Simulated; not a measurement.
The relaxed structure here is a generated cell of IrO2: the first start was made by a random draw of sites in a space group, and the end was not matched to a known phase here, so it may be hypothetical. Known forms of IrO2 include space group No. 136.

One stationary structure of IrO2. Space group I4₁22 (No. 98). Computed with PBE (plane waves to 420 eV, PAW, scalar-relativistic).

```xyz
6
Lattice="-2.2480 2.2480 5.2539 2.2480 -2.2480 5.2539 2.2480 2.2480 -5.2539" Properties=species:S:1:pos:R:3 pbc="T T T"
Ir     0.0000     0.0000     0.0000
Ir     0.0000     2.2480     2.6269
O      0.7127     1.1240     1.3135
O      1.5353     1.1240     6.5673
O      1.1240     0.7127    -1.3135
O      1.1240     1.5353     3.9404
```

```yaml
volume_per_atom: 17.70 Å³
density: 7.01 g/cm³
band_gap: no gap (metallic)
Density of states at the Fermi level: about 0.46 states/eV/atom (0.05 eV Fermi–Dirac broadening, 15×15×15 k-mesh)
shortest_distances: Ir–O 1.87 Å; O–O 2.66 Å; Ir–Ir 3.46 Å
k-mesh: 15×15×15
```

Band energies at high-symmetry points (eV from the Fermi level; labels of this space group; no spin-orbit coupling), from −5 eV up to 3.9 eV:

| point | energies |
|---|---|
| Γ | -4.31 -2.96 -2.96 -2.30 -1.08 -0.93 -0.10 0.09 0.09 0.14 1.02 |
| X | -4.80 -4.73 -4.20 -4.15 -4.11 -3.31 -1.56 -1.40 -1.15 -0.90 -0.15 0.29 0.65 1.01 3.73 |
| P | -4.35 -4.35 -3.60 -3.60 -1.31 -1.31 -0.99 -0.99 -0.18 -0.18 0.95 0.95 |
| N | -4.70 -4.05 -3.40 -3.11 -2.05 -1.64 -1.13 -0.61 -0.13 0.03 0.64 1.43 2.80 |
| M | -4.09 -3.97 -3.97 -3.26 -2.38 -2.38 -2.37 -1.41 -1.41 -1.15 0.79 1.25 1.43 1.43 |
| S | -4.93 -4.61 -4.54 -4.03 -3.54 -2.91 -2.05 -1.66 -1.17 -1.01 -0.77 0.63 0.97 1.31 2.21 |
| S0 | -4.93 -4.61 -4.54 -4.03 -3.54 -2.91 -2.05 -1.66 -1.17 -1.01 -0.77 0.63 0.97 1.31 2.21 |
| R | -4.75 -4.74 -4.45 -4.03 -3.88 -3.34 -1.54 -1.47 -1.19 -0.93 -0.41 0.52 0.68 1.07 3.20 |

No spin polarisation in the result. The d or f electrons are treated with no Hubbard U.

The run could not lose the symmetry of its start: the end is stationary, and may be a saddle point rather than a minimum.
